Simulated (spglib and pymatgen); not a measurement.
# Sr(GaH)$_{2}$ in P-3m1

Space group P-3m1 (No. 164); a = 4.377 Å, b = 4.377 Å, c = 4.721 Å, α = 90.00°, β = 90.00°, γ = 120.00°

| atom | site | symmetry | x | y | z |
|---|---|---|---|---|---|
| Sr | 1a | -3m. | 0.0000 | 0.0000 | 0.0000 |
| Ga | 2d | 3m. | 0.3333 | 0.6667 | 0.4632 |
| H | 2d | 3m. | 0.3333 | 0.6667 | 0.1078 |

Problem. Describe the stacking of atomic layers parallel to (100) and the surface mesh of an ideal cut.

Solution. Surface mesh 4.377 Å × 4.721 Å, angle 90.0°, area 20.67 Å². The stacking repeats (up to a lateral shift) every 3.791 Å. Layers (atoms within 0.1 Å grouped), per mesh:

| layer | height (Å) | atoms | gap to next (Å) |
|---|---|---|---|
| 1 | 0.00 | Sr | 1.26 |
| 2 | 1.26 | Ga H | 1.26 |
| 3 | 2.53 | Ga H | 1.26 |

Structure: Materials Project mp-978854, relaxed with DFT. By spglib and pymatgen, symprec 0.01 Å.
